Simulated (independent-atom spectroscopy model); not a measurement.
## Electron backscattering and penetration of La₂Ni₂I

Material: La₂Ni₂I, density 6.65 g/cm³ (from a DFT-relaxed cell). Monte Carlo simulation with 6000 electron tracks, free-atom Dirac elastic cross sections and the Joy-Luo stopping power; no straggling, secondaries or channelling.

Beam tilt 70° from the normal.

```tsv
beam (keV)	backscatter coefficient	mean exit energy / beam energy	depth holding 99 % of tracks (nm)	median deposition depth (nm)	radius holding 90 % of exits (nm)
2	0.62	0.77	38	7.6	24
3	0.62	0.79	66	14	40
20	0.64	0.84	1300	320	700
```

Run: 0.61 s of CPU time on 1 thread of Intel(R) Xeon(R) Processor @ 2.60GHz (shared host), peak memory 0.87 GiB.
